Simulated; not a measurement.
NiAgO2 (space group R-3m)

```xyz
4
Lattice="1.4511 0.8378 6.0887 -1.4511 0.8378 6.0887 0.0000 -1.6756 6.0887" Properties=species:S:1:pos:R:3 pbc="T T T"
Ni     0.0000     0.0000     9.1331
Ag     0.0000     0.0000     0.0000
O      0.0000     0.0000    16.1827
O      0.0000     0.0000     2.0835
```

The slice is a (0001) plane (indices of the conventional cell) through the point (0.114, 0.114, 0.114) (fractional), spanned by u = [1 0 -1] and v = [-1 2 -1] in vectors of this cell: u (2.90 Å) and v (5.03 Å, at 90° to u). It covers one period; positions are fractions (u, v).

Computed with PBEsol (plane waves to 420 eV, PAW, scalar-relativistic). k mesh 17×17×17. Inside the PAW spheres the values are not all-electron values, and peaks at nuclei hang on which shells count as valence. NiAgO2 is run spin-polarised and with no Hubbard U. NiAgO2 was relaxed with its symmetry unable to fall. Relaxed NiAgO2 ends ferromagnetic. Other magnetic orders were not checked, so this need not be the ground state.

Predict the map of the electrostatic potential energy of an electron, from the cell's mean on the slice.


```
|xxxx*%%%%%*xxx|
|xxxx#%@@@%#xxx|
|xxx*%@@@@@%*xx|
|==+#%@@@@@%#+=|
|==+#%@@@@@%#+=|
|::=*#%@@@%#*=:|
|  :+#%%%%%#+: |
|  :=*******=: |
|  :==xxxxx==: |
|::==xxxxxxx==:|
|=++=xxxxxxx=++|
|##*+xxxxxxx+*#|
|%%%*xxxxxxx*%%|
|@@%#xxxxxxx#%@|
|@@@%*xxxxx*%@@|
|@@@%#+===+#%@@|
|@@@%#+===+#%@@|
|@@%#*=:::=*#%@|
|%%%#+:   :+#%%|
|****=:   :=***|
|xxx==:   :==xx|
|xxxx==:::==xxx|
|xxxx=++=++=xxx|
|xxxx+*###*+xxx|
```
Scale: ten equal steps from 2.00 (start of ' ') to 10.16 (end of '@'), in the order ' .:-=+*#%@'. Values: electrostatic potential energy of an electron, from the cell's mean, in eV. The map has 14 points along u (one character each, u = 0 at the left) and 24 along v (v = 0 in the bottom row). Points within 0.8 Å of a nucleus are blanked (x), as the pseudised field means little there. Values under 2 eV are set to 2. The zero, the cell's mean, hangs on the PAW cores.
